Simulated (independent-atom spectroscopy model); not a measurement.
# Electron backscattering and penetration of Er₃RuI₃

Material: Er₃RuI₃, density 7.37 g/cm³ (from a DFT-relaxed cell). Monte Carlo simulation with 6000 electron tracks, free-atom Dirac elastic cross sections and the Joy-Luo stopping power; no straggling, secondaries or channelling.

Input settings:

```yaml
task: "sem"
elements: ["Er", "Ru", "I"]
counts: [3, 1, 3]
density: 7.37   # g/cm^3
beam_energy: [7, 30, 50]   # keV
tilt: 30   # deg
```

Beam tilt 30° from the normal.

| beam (keV) | backscatter coefficient | mean exit energy / beam energy | depth holding 99 % of tracks (nm) | median deposition depth (nm) | radius holding 90 % of exits (nm) |
| --- | --- | --- | --- | --- | --- |
| 7 | 0.45 | 0.75 | 260 | 70 | 140 |
| 30 | 0.48 | 0.77 | 2400 | 700 | 1300 |
| 50 | 0.50 | 0.78 | 5600 | 1600 | 3100 |

Run: 2.6 s of CPU time on 1 thread of Intel(R) Xeon(R) Processor @ 2.60GHz (shared host), peak memory 0.87 GiB.
